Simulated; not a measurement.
# Property card for SrRuO3

SrRuO3:
```cif
data_O3RuSr
_chemical_formula_sum 'Sr1 Ru1 O3'
_space_group_name_H-M_alt 'P 1'
_space_group_IT_number 1
_cell_length_a 3.92269
_cell_length_b 3.92269
_cell_length_c 3.92269
_cell_angle_alpha 90.000
_cell_angle_beta 90.000
_cell_angle_gamma 90.000
loop_
_space_group_symop_operation_xyz
  'x, y, z'
loop_
_atom_site_label
_atom_site_type_symbol
_atom_site_fract_x
_atom_site_fract_y
_atom_site_fract_z
_atom_site_occupancy
Sr1 Sr 0.50000 0.50000 0.50000 1
Ru1 Ru 0.00000 0.00000 0.00000 1
O1 O 0.50000 0.00000 0.00000 1
O2 O 0.00000 0.50000 0.00000 1
O3 O 0.00000 0.00000 0.50000 1
```
The run is spin-polarised; directions of the spins, atom by atom: 0 ↑ 0 0 0.

Space group Pm-3m (No. 221), cubic perovskite; conventional cell a = 3.9227 Å, b = 3.9227 Å, c = 3.9227 Å, α = 90.00°, β = 90.00°, γ = 90.00°.

Method: HSE06 (plane waves, PAW). The cell and atoms are relaxed at this level. Other levels are named where they apply.

### Cell and energy

```json
{
 "volume_per_atom": "12.07 Å³",
 "density": "6.51 g/cm³"
}
```

### Electronic structure

```json
{
 "electronic_character": "metallic (no gap)"
}
```

### Magnetism

```json
{
 "magnetic_order": "ferromagnetic",
 "net_moment": "0.43 μB per atom"
}
```

### Mechanics

```json
{
 "Bulk modulus (Birch–Murnaghan fit)": "187 GPa",
 "Pressure derivative B′": "5.6"
}
```

### Charges

```json
{
  "bader_charges": "Sr +1.65, Ru +1.90, O -1.19 e"
}
```

The first step of the workflow began from a Materials Project structure, measured or hypothetical; the Crystallography Open Database copy checked does not list it. COD files the formula under space group No. 62. Its standing as an ambient phase is unchecked. The cell was relaxed with HSE06 under the symmetry of its start; whether a distortion lowers the energy is not shown. Magnetic state: ferromagnetic, chosen from 4 collinear starts compared on coarse meshes with r²SCAN (ties went to the first, and starts can fall back to one state), not a proven ground state. Other orbital occupations within this spin state were not tried. The hybrid run found no gap, on a coarse k-mesh. Spin–orbit coupling is left out wherever it is not named.

Potentials: the earlier of the program's two PAW sets.
